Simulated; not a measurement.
## Run, CsAsH₂O₄

input.yaml

```yaml
crystal:
  lattice:
    - [0.02934557, 5.59921672, 3.88687128]
    - [-0.03102073, -5.65592179, 3.96687051]
    - [5.70370723, 0.05965836, -3.92809688]
  atoms:
    - { symbol: As, position: [0.016936, 0.016062, 0.024136] }
    - { symbol: As, position: [0.737572, 0.251274, 0.497831] }
    - { symbol: Cs, position: [0.489518, 0.494824, 0.016948] }
    - { symbol: Cs, position: [0.236837, 0.737026, 0.476227] }
    - { symbol: H, position: [0.002943, 0.649292, 0.917188] }
    - { symbol: H, position: [0.724131, 0.10129, 0.101371] }
    - { symbol: H, position: [0.850526, 0.975912, 0.591419] }
    - { symbol: H, position: [0.394723, 0.264792, 0.428464] }
    - { symbol: O, position: [0.221864, 0.264329, 0.227816] }
    - { symbol: O, position: [0.042555, 0.971251, 0.767637] }
    - { symbol: O, position: [0.734475, 0.292287, 0.271129] }
    - { symbol: O, position: [0.039877, 0.460591, 0.74348] }
    - { symbol: O, position: [0.034608, 0.777997, 0.051427] }
    - { symbol: O, position: [0.738274, 0.952472, 0.936532] }
    - { symbol: O, position: [0.708113, 0.977556, 0.42782] }
    - { symbol: O, position: [0.529729, 0.261099, 0.567095] }
kpoints:
  mp_grid: { grid: [3, 3, 3], shift: [0.0, 0.0, 0.5] }
magnetization:
  spin_polarized: false
scf:
  occupations: { method: gaussian, width: 0.0154 }
  lower_state_search: "off"
  max_iter: 200
hamiltonian:
  pseudopotentials: { kind: paw }
  xc: r2scan
basis:
  ecutwfc: 500
  fft_grid_basis: typed
output:
  forces: true
  stress: true
  eigenvalues: true
  populations: true
  elf: true
  write_potential: true
  volumetric_format: npy
  dos:
    e_range: [-12, 8]
    de: 0.05
    projected: { site_lists: { As: [As], Cs: [Cs], H: [H], O: [O] } }
  write_density: true
checkpoint:
  read: saved_state
```

Launched with:

```sh
dft run input.yaml --threads 1 --pin off --max-ram 2560MiB --backend cpu --events-out ev --progress --plain --runs-dir out
```

The run starts from an earlier solution of this cell. 

Parts of the output:

```
Pseudopotentials: kind: paw
Pseudopotential: As, paw, valence charge 15, recommended cutoff 500 eV (meta_gga), As.paw
Pseudopotential: Cs, paw, valence charge 9, recommended cutoff 500 eV (meta_gga), Cs.paw
Pseudopotential: H, paw, valence charge 1, recommended cutoff 500 eV (meta_gga), H.paw
Pseudopotential: O, paw, valence charge 6, recommended cutoff 500 eV (meta_gga), O.paw
Functional definition: r2SCAN
  exchange = r2scan_x(k0 = k0, k1 = k1, a1 = a1)
  correlation = r2scan_c
Crystal: 16 atoms, lattice volume = 252.032 Å³
Basis set: ecut = 500 eV, 6427 PW (Γ), exchange–correlation on 200×216×216 points (64 copies of the dense FFT grid, shifted against one another)
Bands: 66, of which v1, the nominal top of the filled ones, is band 50 counted from 1 (49 counted from 0)
Symmetry: 1 space group operations
Space group: P1 (ITA 1), of the structure as read, at distance tolerance 6.3e-5 Å
k-points: 14 of 27 (time reversal used)
Initial density: read from a saved state, or passed on in memory by an earlier SCF of this step, an earlier step, the calling program or the single point that the run made first
Functional: x = r2scan, c = r2scan; τ floored in thin density (d = 2e-4 eV/Å³)
SCF iter   1: F=-25713.5094 eV  Δρ=7.84e-4  dr2=5.04e-4  dr2_τ=5.18e-4
SCF iter   2: F=-25713.5097 eV  Δρ=4.06e-4  dr2=1.37e-4  dr2_τ=1.55e-4
SCF iter   3: F=-25713.5097 eV  Δρ=1.46e-4  dr2=4.26e-5  dr2_τ=1.15e-5
SCF iter   4: F=-25713.5097 eV  Δρ=3.43e-5  dr2=2.51e-6  dr2_τ=5.14e-7
SCF iter   5: F=-25713.5097 eV  Δρ=2.06e-5  dr2=8.28e-7  dr2_τ=1.63e-7
SCF iter   6: F=-25713.5097 eV  Δρ=5.18e-6  dr2=4.19e-8  dr2_τ=1.34e-8
Free energy (F): -25713.5097 eV
Harris-Foulkes:  -25713.5097 eV  (|F-HF|=7.72e-8)
Internal energy: -25713.5097 eV  (E = F + TS)
E sigma→0 (E₀):  -25713.5097 eV
Fermi energy:    4.7864 eV
--- Per-component energies (eV) ---
  E_band       = -1094.6950
  E_kinetic    = 1951.2518
  E_local      = -10776.7138  (includes V_loc(G=0)·N_el)
  E_nonlocal   = -881.8763
  E_hartree    = 4895.2937
  E_xc         = -1091.9514
  E_vxc        = -1340.4684  (∫ρ·V_xc dr)
  E_paw        = -15178.5214  (= ΣΔE_a)
  E_vpaw       = 79.1059  (= ΣTr[D̂ρ^β])
  E_aug_tail   = 0.0069  (compensation charges beyond the density's cutoff)
  E_vtau       = 83.4108  (kinetic-family band-sum trace: ∫τ·v_τ [+ j·A + Jᵃ·Aᵃ] dr)
  E_ewald      = -4627.9283
  E_core_change = -3.0706  (= ΣΔE_core)
  E_smearing   =  0.0000  (= −TS)
--- Forces (eV/Å), atoms counted from 1 ---
  atom   1  As    -8.3112     3.7847    -1.3954
  atom   2  As     2.8441     4.7009     4.5344
  atom   3  Cs    -0.2451    -0.0486     0.1190
  atom   4  Cs     0.3923     0.0315    -0.3139
  atom   5  H     -2.6570     1.9945     0.3226
  atom   6  H     -0.5006     0.3792     0.4557
  atom   7  H     -0.4556    -0.4337     0.4525
  atom   8  H      0.9601     0.9254     0.0048
  atom   9  O      6.0741    -0.5455     3.2573
  atom  10  O      0.2959    -1.5675    -0.8853
  atom  11  O     -1.6328     0.7102    -0.5454
  atom  12  O     -2.7037    -1.6313    -2.4022
  atom  13  O      3.7224    -2.6959     0.2469
  atom  14  O      1.8154    -3.6611    -1.8432
  atom  15  O      1.5624     1.6147    -0.7675
  atom  16  O     -1.1607    -3.5575    -1.2403
--- Stress (GPa, compression-positive) ---
       -1.7683      -3.3631       2.3118
       -3.3631      -1.0299       0.4940
        2.3118       0.4940       2.6773
  P = ⅓ Tr σ = -0.0403 GPa (-0.403 kbar)
--- Löwdin populations: 16 sites ---
  site symbol       q [e]
     0     As     12.9710
     1     As     13.0541
     2     Cs      8.1260
     3     Cs      8.1293
     4      H      0.6046
     5      H      0.6465
     6      H      0.6459
     7      H      0.6225
     8      O      6.8213
     9      O      6.8696
    10      O      6.8053
    11      O      6.8641
    12      O      6.7879
    13      O      6.7715
    14      O      6.7950
    15      O      6.7331
  spilling = 0.0075 (of n_electrons = 100.0000)
```

Absolute energies hang on the potentials; compare differences alone.

Origin: a known structure type with other elements, at an estimated volume, so it need not be a known compound. Caveats: atoms or cell far from equilibrium.

Cost: 38 s on 1 thread of Intel(R) Xeon(R) 6975P-C (Granite Rapids), on a shared host, peak memory 1.1 GiB (start from a saved density).
